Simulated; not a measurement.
The cell is COD entry 1527406, as deposited and not checked against the literature; nothing was relaxed. The listed cell was then made from it by scaling, straining or moving an atom.

An input for CmBi: DFT, PBE, all-electron LAPW, scalar-relativistic.

```yaml
crystal:
  lattice:
    - [0.0, 3.2260549701, 3.2260549701]
    - [3.2260549701, 0.0, 3.2260549701]
    - [3.2260549701, 3.2260549701, 0.0]
  atoms:
    - { symbol: Cm, position: [0.5, 0.5, 0.5], spin: 7.0 }
    - { symbol: Bi, position: [0.0, 0.0, 0.0] }
magnetization:
  spin_polarized: true
kpoints:
  mp_grid: { grid: [11, 11, 11] }
scf:
  occupations: { method: fermi_dirac, width: 0.05 }
hamiltonian:
  xc: pbe
  pseudopotentials: { kind: all_electron, lapw: { basis_error: 0.001 } }
output:
  forces: true
  stress: true
  eigenvalues: true
```

Set-up and iterations as logged by the program (the results part is left out, to be predicted):

```
LAPW: plane waves up to 7.335 Å⁻¹, error target 1.0e-3 eV per atom; small_component_spin mean_spin; Bi in spheres of 1.559 Å, 37 of its electrons in bands, Dirac shells []; Cm in spheres of 1.667 Å, 34 of its electrons in bands, Dirac shells []
Engine: dft
Pseudopotentials: kind: all_electron
Pseudopotential: Cm, LAPW, valence charge 34, Koelling and Harmon's equation, gaussian nucleus
Pseudopotential: Bi, LAPW, valence charge 37, Koelling and Harmon's equation, gaussian nucleus
Functional definition: PBE
  parameter kappa = 0.804
  parameter beta = 0.06672455060314922
  exchange = pbe_x(kappa = kappa, mu = beta*pi^2/3)
  correlation = pbe_c(beta = beta)
Crystal: 2 atoms, lattice volume = 67.150 Å³
Basis set: ecut = 205.00648967736763 eV, 459 PW (Γ), exchange–correlation at level 2
Bands: 47, of which v1, the nominal top of the filled ones, is band 36 counted from 1 (35 counted from 0)
Symmetry: 48 space group operations
Space group: Fm-3m (ITA 225), of the structure as read, at distance tolerance 4.1e-5 Å
Magnetic group: BNS 225.116 (UNI 1618), of the structure as read, at distance tolerance 4.1e-5 Å
k-points: 56 of 1331
Non-local potential: Cm, projectors of the file, none
Non-local potential: Bi, projectors of the file, none
Initial density: superposition of atomic densities (chi_scale 0.1, normalization cell)
Starting moments: Σ|m| = 7 μB on 1 of 2 sites
Initial wavefunctions: plane waves of lowest kinetic energy (no species holds an atomic orbital)
Functional: x = pbe(κ = 0.804, μ = 0.2195149727645171), c = pbe(β = 0.06672455060314922)
iter 1 solved again at ethr=6.22e-4 eV; its pass at ethr=1.00e-1 eV (dr2=4.41e-1 eV) is discarded
SCF iter   1: F=—  HF=-1434690.434555 eV  |F-HF|=—  |Δ(HF+E_count)|=         —  Δρ=9.60e-3 (↑7.47e-3 ↓9.60e-3)  dr2=4.41e-1  dr2_m=1.03e-3  β_m=0.30  ethr=6.22e-4  ⟨swp⟩=2.2  Hψ=32082  notcnv=0
Mixer restart at iter 1: flushing history
SCF iter   2: F=—  HF=-1434690.440383 eV  |F-HF|=—  |Δ(HF+E_count)|=   5.83e-3  Δρ=8.23e-3 (↑6.57e-3 ↓8.23e-3)  dr2=3.50e-1  dr2_m=5.94e-4  β_m=0.65  ethr=6.22e-4  ⟨swp⟩=2.0  Hψ=15626  notcnv=0
iter 3 solved again at ethr=3.87e-5 eV; its pass at ethr=4.92e-4 eV (dr2=2.74e-2 eV) is discarded
SCF iter   3: F=—  HF=-1434690.445789 eV  |F-HF|=—  |Δ(HF+E_count)|=   5.41e-3  Δρ=2.02e-3 (↑2.01e-3 ↓2.02e-3)  dr2=2.74e-2  dr2_m=1.90e-5  β_m=0.71  ethr=3.87e-5  ⟨swp⟩=2.0  Hψ=25409  notcnv=0
SCF iter   4: F=—  HF=-1434690.457911 eV  |F-HF|=—  |Δ(HF+E_count)|=         —  Δρ=1.80e-3 (↑1.80e-3 ↓1.75e-3)  dr2=2.45e-2  dr2_m=1.87e-5  β_m=0.71  ethr=3.86e-5  ⟨swp⟩=2.0  Hψ=15318  notcnv=0
Mixer restart at iter 4: flushing history
SCF iter   5: F=—  HF=-1434690.458765 eV  |F-HF|=—  |Δ(HF+E_count)|=         —  Δρ=1.08e-3 (↑1.08e-3 ↓1.04e-3)  dr2=8.01e-3  dr2_m=6.92e-6  β_m=0.71  ethr=3.45e-5  ⟨swp⟩=2.0  Hψ=15155  notcnv=0
the basis was enlarged: its passes take 502.8 KiB over the memory plan, 2 of 2 planned eigensolver slots
SCF iter   6: F=—  HF=-1434690.463034 eV  |F-HF|=—  |Δ(HF+E_count)|=   4.27e-3  Δρ=1.04e-3 (↑1.04e-3 ↓9.58e-4)  dr2=7.99e-3  dr2_m=7.09e-6  β_m=0.62  ethr=1.13e-5  ⟨swp⟩=2.0  Hψ=15227  notcnv=0
SCF iter   7: F=—  HF=-1434690.464576 eV  |F-HF|=—  |Δ(HF+E_count)|=   1.54e-3  Δρ=3.90e-4 (↑3.90e-4 ↓3.37e-4)  dr2=1.05e-3  dr2_m=1.07e-6  β_m=0.67  ethr=1.13e-5  ⟨swp⟩=2.0  Hψ=14397  notcnv=0
SCF iter   8: F=—  HF=-1434690.464842 eV  |F-HF|=—  |Δ(HF+E_count)|=   2.66e-4  Δρ=1.77e-4 (↑1.77e-4 ↓1.49e-4)  dr2=1.95e-4  dr2_m=2.41e-7  β_m=0.73  ethr=1.47e-6  ⟨swp⟩=2.1  Hψ=15363  notcnv=0
SCF iter   9: F=—  HF=-1434690.464916 eV  |F-HF|=—  |Δ(HF+E_count)|=   7.36e-5  Δρ=4.04e-5 (↑4.04e-5 ↓3.86e-5)  dr2=5.56e-6  dr2_m=4.63e-8  β_m=0.86  ethr=2.74e-7  ⟨swp⟩=2.1  Hψ=15363  notcnv=0
SCF iter  10: F=—  HF=-1434690.464929 eV  |F-HF|=—  |Δ(HF+E_count)|=   1.29e-5  Δρ=1.44e-5 (↑1.44e-5 ↓1.35e-5)  dr2=8.87e-7  dr2_m=1.31e-8  β_m=0.93  ethr=7.83e-9  ⟨swp⟩=3.0  Hψ=15690  notcnv=0
SCF iter  11: F=—  HF=-1434690.464930 eV  |F-HF|=—  |Δ(HF+E_count)|=   1.08e-6  Δρ=3.86e-6 (↑2.82e-6 ↓3.86e-6)  dr2=2.89e-8  dr2_m=9.04e-10  β_m=0.97  ethr=1.25e-9  ⟨swp⟩=3.0  Hψ=15733  notcnv=0
SCF iter  12: F=-1434690.464930 eV  HF=-1434690.464930 eV  |F-HF|=2.33e-10  |Δ(HF+E_count)|=   2.49e-8  Δρ=1.52e-6 (↑1.52e-6 ↓1.51e-6)  dr2=4.75e-9  dr2_m=2.49e-10  ethr=4.07e-11  ⟨swp⟩=2.9  Hψ=15656  notcnv=0
```

Where the f shell is localised, expect the real compound to differ from this run without U.

Q: What pressure will this run report?

A: 0.17 GPa (positive in compression).

Q: What moment will the cell end with?

A: 6.99 μB.

Run time: the run behind this (2 atoms in its input) took 80 s of wall time on one thread (processor not recorded). The program was a development build.
